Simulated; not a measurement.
**How far is this Ga2GeO from the hull?**

Computed with an electronic-structure code, DFT PBE, scalar-relativistic, plane waves, PAW. Settings: cutoff 420 eV, Γ-centred meshes spaced at most about 0.3 Å⁻¹, and about 0.25 Å⁻¹ or finer for metals (2π included), Gaussian smearing. No spin polarisation.

Energies over the elements count from the elements' standard structures at the same level (O₂ as a molecule), with no fitted energy shifts.

Temperature and zero-point effects are left out.

The competitors are the elements and 8 reference phases of this chemical system (from databases or known types: Ga2O, Ga2O3, Ga3Ge, Ga4GeO8, GaGe, GaGe3, GaO, GeO2), relaxed at the same level; other known phases may be missing.

The candidate was reached from: HfTiN2 type (P4/mmm).

```cif
data_structure
_symmetry_space_group_name_H-M 'P4/mmm'
_symmetry_Int_Tables_number 123
_cell_length_a 3.5741
_cell_length_b 3.5741
_cell_length_c 4.9225
_cell_angle_alpha 90.000
_cell_angle_beta 90.000
_cell_angle_gamma 90.000
_cell_volume 62.88
loop_
_atom_site_label
_atom_site_type_symbol
_atom_site_symmetry_multiplicity
_atom_site_Wyckoff_symbol
_atom_site_fract_x
_atom_site_fract_y
_atom_site_fract_z
_atom_site_occupancy
Ga1 Ga 1 b 0.00000 0.00000 0.50000 1
Ga2 Ga 1 c 0.50000 0.50000 0.00000 1
Ge1 Ge 1 a 0.00000 0.00000 0.00000 1
O1 O 1 d 0.50000 0.50000 0.50000 1
```

The lowest competing mixture at this composition:

```csv
phase,space group,source,share of atoms,ΔE_f (eV/atom)
Ga,-,element,0.3333,-0.0013
Ge,-,element,0.2500,-0.0032
Ga2O3,C2/m (No. 12),Materials Project,0.4167,-1.823
```

The lowest database cells of Ga (-0.0013) and Ge (-0.0032) lie slightly below the reference, hence the non-zero entries.

Problem. What are the hull's energy here, the candidate's formation energy and its margin?

Solution. The hull lies at -0.761 eV/atom, the weighted sum of the last column. The candidate has -0.228 eV/atom, which is 0.53 eV/atom above it. The candidate matches no cell in the subsets of the Crystallography Open Database and the Materials Project at hand. A phase this far over the hull is unlikely to be made.
